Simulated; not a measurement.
With plane-wave PAW PBE, PbI₂ in the trigonal phase (R-3m; Pb on 3a, Pb on 3b, I on 6c, I on 6c) relaxes to a = 4.675 Å, c = 47.085 Å. Pb on 3a has 6 nearest neighbours from 3.28 Å (octahedral); Pb on 3b has 6 nearest neighbours from 3.28 Å (octahedral); I on 6c has 3 nearest neighbours from 3.28 Å (trigonal pyramidal); I on 6c has 3 nearest neighbours from 3.28 Å (trigonal pyramidal). Against the elements it lies at -0.67 eV/atom, with no fitted shifts.

The Kohn–Sham gap is 2.44 eV (indirect). The electron mass is 0.27, 0.27, 2.1 mₑ (principal values).

The first step of the workflow began from a Materials Project structure, measured or hypothetical; the Crystallography Open Database files this formula in space group No. 166, but the cells were not matched. It is not the phase usual at ambient conditions (space group No. 164). Symmetry was held in the PBE relaxation; its stability against distortions is not shown here. A crystal of weakly bound layers computed without a dispersion correction: the cell and the soft elastic constants depend strongly on that. The references are the lowest solids computed at this level, not always the standard phases. Spin–orbit coupling is left out wherever it is not named.

Potentials: the later of the program's two PAW sets.
